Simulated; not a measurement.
Each is relaxed and computed with r²SCAN (plane waves, PAW). Which is the only metal?
(A) SiGe3, P-4m2 (Si on 1a, Ge on 2g, Ge on 1c)
(B) SiGeC2, P-4m2 (Si on 1a, C on 2g, Ge on 1c)
(C) Si3Ge, P-4m2 (Si on 2g, Si on 1a, Ge on 1c)
(D) SiGe, P-6m2 (Ge on 1a, Si on 1f)

D, SiGe, P-6m2 (Ge on 1a, Si on 1f). SiGe: metal; SiGeC2: gap 1.80 eV (indirect); Si3Ge: gap 0.56 eV (indirect); SiGe3: gap 0.56 eV (indirect). Constructed cells (a structure type filled with these elements, in neither database checked): SiGe, P-6m2 (Ge on 1a, Si on 1f). Typed or built starts, not in the databases checked: SiGeC2, P-4m2 (Si on 1a, C on 2g, Ge on 1c); Si3Ge, P-4m2 (Si on 2g, Si on 1a, Ge on 1c); SiGe3, P-4m2 (Si on 1a, Ge on 2g, Ge on 1c). All cells were relaxed under the symmetry of their starts (and spin orders); stability against distortions was not tested throughout. Spin–orbit coupling is left out wherever it is not named.

Potentials: the earlier of the program's two PAW sets. The files were generated under PBE; for other functionals the program regenerates the frozen cores, and for LDA and PBEsol the local potential too.
